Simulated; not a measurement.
Si in space group P6_3/mmc (No. 194; Si on 4f) at seven volumes, PBE (plane waves, PAW), shape and atoms relaxed at each. One row is withheld.

| V (Å³/atom) | P (GPa) | gap on the k-mesh (eV) |
|---|---|---|
| 18.606 | 10.22 | 0.23 |
| 19.219 | 6.26 | 0.31 |
| 19.832 | ? | ? |
| 20.446 | 0.00 | 0.45 |
| 21.059 | -2.46 | 0.51 |
| 21.673 | -4.56 | 0.56 |
| 22.286 | -6.33 | 0.61 |

Question: Fit the shown pressures and predict the withheld one.

Answer: P = (3/2)B₀(x^(7/2) − x^(5/2))[1 + (3/4)(B′ − 4)(x − 1)] with x = (V₀/V)^(2/3). Least squares on the six rows gives V₀ = 20.445 Å³/atom, B₀ = 88.5 GPa, B′ = 4.31. At V = 19.832, x = 1.0205 and P = 2.88 GPa. The run itself gave 2.88 GPa.

Question: Do the same for the gap.

Answer: A parabola in y = ln(V/V₀) gives E_g = 0.45 + (2.1)y + (-3)y² eV; at y = -0.0304 that is 0.38 eV. The run gave 0.39 eV.

The first step of the workflow began from a Materials Project structure, measured or hypothetical; the Crystallography Open Database copy checked does not list it. It is not the phase usual at ambient conditions (space group No. 227). The PBE relaxation kept the symmetry of its start; its stability against distortions is not shown here.

Potentials: the later of the program's two PAW sets.
